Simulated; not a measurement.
Crystals of one structure type (hcp (Mg type)), relaxed and computed with plane-wave PAW LDA.

| crystal | a (Å) | V (Å³/atom) | spin order, net moment (μB/atom) |
|---|---|---|---|
| Be | 2.226 | 7.54 | not spin-polarised |
| Na | 3.594 | 33.37 | not spin-polarised |
| Mg | 3.147 | 21.60 | not spin-polarised |
| Co | 2.428 | 10.00 | ferromagnetic; net 1.51 |
| Tc | [?] | [?] | not spin-polarised |
| Lu | 3.382 | 25.95 | not spin-polarised |
| Hf | 3.121 | 20.83 | not spin-polarised |
| Tl | 3.389 | 27.25 | not spin-polarised |

**Question.** Fill in the missing entries.

**Answer.** 
- Tc, a (Å): 2.710
- Tc, V (Å³/atom): 13.77

Spin orders computed, not proven ground states: Co, hcp (Mg type) ferromagnetic. Not the usual ambient phase: Na, hcp (Mg type). All cells were relaxed under the symmetry of their starts (and spin orders); stability against distortions was not tested throughout. Named crystals with no word on spin ran without spin polarisation. Spin–orbit coupling is left out wherever it is not named.

Potentials: the earlier of the program's two PAW sets (Tc and Pm come from another file). The files were generated under PBE; for other functionals the program regenerates the frozen cores, and for LDA and PBEsol the local potential too.
